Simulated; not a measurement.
SrTiO₃ (cubic perovskite), relaxed with HSE06 (plane waves, PAW): a = b = c = 3.895 Å, α = β = γ = 90.00°.

- gap (eV) = 3.36
- B₀ by P(V) fit (GPa) = 194

**Question.** The same phase is relaxed and computed with PBEsol in the same code. What are the cell and these values now?

**Answer.** a = b = c = 3.8914 Å, α = β = γ = 90.00°.

- gap (eV) = 1.86
- B₀ by P(V) fit (GPa) = 186

Unstable at this level: SrTiO3, cubic perovskite with PBEsol. All cells were relaxed under the symmetry of their starts (and spin orders); stability against distortions was not tested throughout. Rows with no word on spin ran without spin polarisation. Spin–orbit coupling is left out wherever it is not named.

Potentials: the earlier of the program's two PAW sets. The files were generated under PBE; for other functionals the program regenerates the frozen cores, and for LDA and PBEsol the local potential too.

The program is a plane-wave DFT code.
